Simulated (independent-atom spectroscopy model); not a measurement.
**X-ray reflectivity of V / Al₂O₃**

Model calculation of the specular X-ray reflectivity by Parratt recursion with Névot-Croce roughness and Henke factors; no beam divergence or background; θ is the grazing angle of incidence, not 2θ. Photon energy 8047.8 eV; layers from the top.

```
layer  density (g/cm³)  thickness (nm)  roughness of its top (nm)
    V             5.44            31.5                       0.34
Al₂O₃             3.95       substrate                       0.59
```

```
θ (°)  log₁₀ R
 0.08    -0.02
 0.11    -0.03
 0.14    -0.04
 0.17    -0.05
  0.2    -0.07
 0.23    -0.08
 0.26    -0.11
 0.29    -0.17
 0.32    -0.33
 0.35    -0.81
 0.38    -0.96
 0.41    -1.27
 0.44    -1.56
 0.47    -1.52
  0.5    -1.71
 0.53    -2.03
 0.56    -2.04
 0.59    -2.01
 0.62    -2.22
 0.65    -2.48
 0.68    -2.44
 0.71    -2.40
 0.74    -2.56
 0.77    -2.82
  0.8    -2.82
 0.83    -2.73
 0.86    -2.83
 0.89    -3.07
 0.92    -3.16
 0.95    -3.05
 0.98    -3.06
 1.01    -3.26
 1.04    -3.44
 1.07    -3.36
  1.1    -3.30
 1.13    -3.41
 1.16    -3.63
 1.19    -3.66
 1.22    -3.56
 1.25    -3.58
```

The reflectivity stays below one half from 0.32° on. Away from its ends the grid shows 7 minima deeper than 0.02 in log₁₀ R, and log₁₀ R is -3.6 at 1.25°.
